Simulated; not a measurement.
LaCoSi:
```xyz
6
Lattice="4.0582 0.0000 0.0000 0.0000 4.0582 0.0000 0.0000 0.0000 7.3406" Properties=species:S:1:pos:R:3 pbc="T T T"
La     0.0000     2.0291     2.2341
La     2.0291     0.0000     5.1066
Co     0.0000     0.0000     0.0000
Co     2.0291     2.0291     0.0000
Si     0.0000     2.0291     6.2165
Si     2.0291     0.0000     1.1241
```
The run started spin-polarised and ended ferromagnetic, with the Co moments parallel.

Relaxed with r²SCAN. Special points in fractions of this cell's reciprocal vectors: Γ (0.000, 0.000, 0.000); X (0.000, 0.500, 0.000); M (0.500, 0.500, 0.000); Z (0.000, 0.000, 0.500); R (0.000, 0.500, 0.500); A (0.500, 0.500, 0.500).

Problem. List the band energies nearest the Fermi level at these points for r²SCAN in a plane-wave PAW code.

Solution. In eV from the Fermi level; about four levels below and three above (degenerate sets whole), none deeper than 8.9 eV; points with the same levels are listed once.

| k | below | above |
|---|---|---|
| Γ ↑ | -1.06 -1.00 -1.00 -0.79 | 0.05 0.32 0.52 |
| X ↑ | -1.31 -1.31 -0.79 -0.79 | 0.56 0.56 1.82 1.82 |
| M ↑ | -0.66 -0.66 -0.50 -0.50 | 1.06 1.06 2.38 2.38 |
| Z ↑ | -0.93 -0.91 -0.91 -0.68 | 0.85 0.94 2.09 2.09 |
| R ↑ | -1.29 -1.29 -0.16 -0.16 | 0.31 0.31 1.03 1.03 |
| A ↑ | -1.05 -1.05 -0.46 -0.46 | 1.41 1.41 2.63 2.63 |
| Γ ↓ | -0.72 -0.72 -0.31 -0.11 | 0.43 0.78 1.01 |
| X ↓ | -1.04 -1.04 -0.60 -0.60 | 1.10 1.10 2.01 2.01 |
| M ↓ | -0.84 -0.84 -0.67 -0.67 | 0.78 0.78 1.28 1.28 |
| Z ↓ | -0.76 -0.62 -0.62 -0.30 | 0.79 1.01 1.49 |
| R ↓ | -0.96 -0.96 -0.03 -0.03 | 0.93 0.93 1.07 1.07 |
| A ↓ | -1.09 -1.09 -0.84 -0.84 | 1.18 1.18 1.29 1.29 |

Space group P4/nmm. The first step of the workflow began from a Materials Project structure, measured or hypothetical; the Crystallography Open Database copy checked does not list it. Its standing as an ambient phase is unchecked. Symmetry was held in the r²SCAN relaxation; whether a distortion lowers the energy is not shown. The final state is ferromagnetic, chosen from 2 collinear starts compared on coarse meshes (ties went to the first, and starts can fall back to one state), not a proven ground state. Other orbital occupations within this spin state were not tried. For itinerant 3d metals, meta-GGAs of the SCAN family and hybrids are commonly reported to give too large moments. Scalar-relativistic: spin–orbit coupling is off unless named, which matters more the heavier the elements.

Potentials: the later of the program's two PAW sets.
